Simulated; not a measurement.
## Strain response of Ba2Cd

Theory: DFT PBEsol, scalar-relativistic, plane waves, PAW. Run with 420 eV cutoff, 8×8×4 k-mesh, Gaussian smearing of 0.10 eV, no spin polarisation.

Starting point, cell and atoms relaxed:

```yaml
crystal:
  lattice:
    - [4.20345, 0.00000, 0.00000]
    - [0.00000, 4.20345, 0.00000]
    - [0.00000, 0.00000, 14.82383]
  atoms:
    - { symbol: Ba, position: [0.00000, 0.00000, 0.36842] }
    - { symbol: Ba, position: [0.50000, 0.50000, 0.13158] }
    - { symbol: Ba, position: [0.50000, 0.50000, 0.86842] }
    - { symbol: Ba, position: [0.00000, 0.00000, 0.63158] }
    - { symbol: Cd, position: [0.00000, 0.00000, 0.00000] }
    - { symbol: Cd, position: [0.50000, 0.50000, 0.50000] }
```

Deformation: biaxial strain in the a-b plane, with the length and tilt of c and the atoms relaxed, all within the symmetry that the strain leaves. Energies are extrapolated to zero smearing.

| strain (%) | ΔE (meV/atom) | a (Å) | b (Å) | c (Å) |
| --- | --- | --- | --- | --- |
| -3.0 | 6.5 | 4.077 | 4.077 | 15.249 |
| -2.0 | 2.5 | 4.119 | 4.119 | 15.101 |
| -1.0 | 0.3 | 4.161 | 4.161 | 14.960 |
| +0.0 | 0.0 | 4.203 | 4.203 | 14.824 |
| +1.0 | 1.5 | 4.245 | 4.245 | 14.709 |
| +2.0 | 4.7 | 4.288 | 4.288 | 14.579 |
| +3.0 | 9.7 | 4.330 | 4.330 | 14.456 |

Task: What stiffness (1/V) d²E/dε² at zero strain does a cubic fit over all points give?

Result: A cubic fit gives (1/V) d²E/dε² = 66 GPa at zero strain (twice the biaxial modulus).

Task: How does the free axis c answer a small strain?

Result: Between the innermost points its strain is -0.85 times the applied one.

Wall time of the runs with 6 atoms in the input, where recorded: PBEsol single point, 27 s; PBEsol cell relaxation (6 runs), 2.1 to 3.4 min each. They ran on one thread of Arm Neoverse V1. Launch command: `dft run input.yaml --threads 1 --pin off --max-ram 2560MiB --backend cpu --events-out ev --progress --plain --runs-dir out`. The times give a sense of scale, and aren't a controlled comparison. The hosts were shared, and the program was a development build.
